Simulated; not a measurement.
**How far is this Nb₂Te from the hull?**

Method: DFT PBE, scalar-relativistic, plane waves, PAW. Settings: cutoff 420 eV, Γ-centred meshes spaced at most about 0.3 Å⁻¹, and about 0.25 Å⁻¹ or finer for metals (2π included), Gaussian smearing. No spin polarisation.

Energies over the elements count from the elements' standard structures at the same level, with no fitted energy shifts.

Temperature and zero-point effects are left out. These runs have no spin–orbit coupling, which can matter for Te. The reference form of Te is held partly by dispersion forces, which this level lacks.

The competitors are the elements and 7 reference phases of this chemical system (from databases or known types: Nb2Te3, Nb3Te, Nb3Te4, Nb5Te4, NbTe, NbTe2, NbTe4), relaxed at the same level; other known phases may be missing.

The candidate was reached from: random cell.

```yaml
crystal:
  lattice:
    - [3.01104, 0.00000, 0.00000]
    - [-1.50552, 2.60764, 0.00000]
    - [0.00000, 0.00000, 8.49031]
  atoms:
    - { symbol: Nb, position: [0.00000, 0.00000, 0.66049] }
    - { symbol: Nb, position: [0.00000, 0.00000, 0.33951] }
    - { symbol: Te, position: [0.00000, 0.00000, 0.00000] }
```

Question: Into what would it decompose?

Answer: Its formation energy is 0.895 eV/atom. The lowest competing mixture at this composition is this:

```csv
phase,space group,source,share of atoms,ΔE_f (eV/atom)
Nb,-,element,0.2500,0.000
Nb5Te4,I4/m (No. 87),COD,0.7500,-0.368
```

The mixture lies at -0.276 eV/atom, and the candidate lies 1.17 eV/atom above it. The candidate matches no cell in the subsets of the Crystallography Open Database and the Materials Project at hand. The margin is far too high for a likely synthesis. It holds Te–Te nets (shortest 3.01 Å).
